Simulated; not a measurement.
Ta$_{2}$C:
```xyz
3
Lattice="3.0698 0.0000 0.0000 -1.5349 2.6585 0.0000 0.0000 0.0000 31.0000" Properties=species:S:1:pos:R:3 pbc="T T F"
Ta     1.5349     0.8862    14.2866
C      0.0000     0.0000    15.5000
Ta     0.0000     1.7723    16.7134
```
The layer is periodic in x and y and isolated along z.

Relaxed with r²SCAN+D4. Special points in fractions of this cell's reciprocal vectors: Γ (0.000, 0.000, 0.000); M (0.500, 0.000, 0.000); K (0.333, 0.333, 0.000).

List the band energies nearest the Fermi level at these points for the unnamed program at the r²SCAN+D4 with spin–orbit coupling level (PAW).

In eV from the Fermi level; about four levels below and three above (degenerate sets whole), none deeper than 8.9 eV; points with the same levels are listed once.

```csv
k,below,above
Γ,-0.39 -0.39 -0.04 -0.04,0.37 0.37 2.01 2.01
M,-4.36 -4.36 -3.39 -3.39,0.07 0.07 0.07 0.07
K,-0.92 -0.92 -0.79 -0.79,0.67 0.67 2.78 2.78
```

Space group P-3m1 (1T M2X-type). The layer was typed in or built on a layer type; whether it exists free-standing was not checked. Symmetry was held in the r²SCAN+D4 relaxation; its stability against distortions is not shown here. The workflow began spin-polarised and lost its moments.

Potentials: the later of the program's two PAW sets.
